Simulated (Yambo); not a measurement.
Yambo run on a free-standing GaS monolayer (symmetry P-6m2, slab cell 18.2 Å high). The wavefunctions are norm-conserving PBE (stringent potentials; Quantum ESPRESSO, 114 Ry, scalar-relativistic) ones on a 6×6×1 mesh (27 occupied bands); a = b = 3.5702 Å, c = 18.2000 Å, α = β = 90.00°, γ = 120.00°.

Yambo input:

```
rim_cut
gw0
dyson
el_el_corr
HF_and_locXC
ppa
em1d
rim_w
RandQpts= 1000000
RandGvec= 2 Ry
CUTGeo= "slab z"
EXXRLvcs= 114 Ry
VXCRLvcs= 456 Ry
Chimod= "HARTREE"
% BndsRnXp
 9 | 196 |
%
NGsBlkXp= 5 Ry
% LongDrXp
 1.0 | 1.0 | 0.0 |
%
RandGvecW= 1000 mRy
PPAPntXp= 27.2114 eV
% GbndRnge
 1 | 196 |
%
GTermKind= "BG"
DysSolver= "n"
ExtendOut
% QPkrange
 1 | 1 | 27 | 28 |
 2 | 2 | 27 | 27 |
 4 | 4 | 28 | 28 |
%
```

k points by index: 1 = Γ, 2 = (0, 0.167), 4 = M.

The o-*.qp file then holds:

```
#    K-point    Band    Eo [eV]    E [eV]    E-Eo [eV]    Vxc [eV]    Vnlxc [eV]    Sc|Eo [eV]    Sc|E [eV]    dSc/dw|Eo [eV]    Re(Z)    Im(Z)
#
    1    27    -0.106507    -1.049174    -0.942667    -12.33817    -14.77619    1.228195    1.495353    -7.710435    0.779202    -0.002212
    1    28    2.726728    3.554855    0.828127    -12.37207    -8.152798    -3.173762    -3.391150    -7.141393    0.792110    -0.002137
    2    27    0.000000    -0.911659    -0.911659    -12.63501    -15.03355    1.227895    1.486877    -7.728666    0.778796    -0.002199
    4    28    2.552045    3.080575    0.528530    -10.96866    -7.238828    -3.065275    -3.201301    -7.000716    0.795367    -0.002143
```
(The two width columns are left out.) Convergence of these settings isn't established.

Spin-orbit coupling is not included.

Geometry relaxed with PBEsol.
